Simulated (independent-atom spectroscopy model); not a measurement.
Simulated survey. Each area is atoms × Dirac-Hartree-Slater cross section × dipole angular factor (unpolarised light) × TPP-2M mean free path, with flat transmission and tabulated elemental binding energies, so there are no chemical shifts. The TPP-2M gap parameter is set to 0, which shortens the paths if the solid is an insulator. At this photon energy non-dipole terms are ignored and TPP-2M is extrapolated. Listed are full shells bound by more than 14 eV, with kinetic energy above 150 eV and area above 1 % of the strongest (a doublet is listed only if both partners pass the cuts on binding and kinetic energy, and then whole if its stronger partner passes 1 %); Auger lines and the 2s levels of N, O and F are left out, and shallow levels are bands in real solids. Conditions: photon energy 9251.7 eV, 60° between source and analyser; density 5.064 g/cm³.

Task: Every element of the compound shows at least one peak. Which elements are present, and in what ratio?

```
binding energy (eV)  relative intensity
               23.1                 2.1
               24.4                 1.2
               43.8                 3.4
              110.8                 2.3
              155.8                 1.7
              157.7                 1.2
              298.8                16.1
              310.6                 9.1
              392.0                21.2
              852.7                 6.3
              870.0                 3.4
             1008.6                14.5
             2080.0                90.3
             2156.0                50.7
             2373.0               100.0
             8333.0                34.0
```

In this model the signal per atom, relative to the largest, is 0.981 for the peak at 2373.0, 1.00 for the peak at 8333.0.

Result: Y₃Ni. Assignments: 23.1 Y 4p3/2, 24.4 Y 4p1/2, 43.8 Y 4s, 110.8 Ni 3s, 155.8 Y 3d5/2, 157.7 Y 3d3/2, 298.8 Y 3p3/2, 310.6 Y 3p1/2, 392.0 Y 3s, 852.7 Ni 2p3/2, 870.0 Ni 2p1/2, 1008.6 Ni 2s, 2080.0 Y 2p3/2, 2156.0 Y 2p1/2, 2373.0 Y 2s, 8333.0 Ni 1s. Intensity over signal per atom gives Y 100.0/0.981 ≈ 100, Ni 34.0/1.00 ≈ 34, in the ratio 3 : 1.
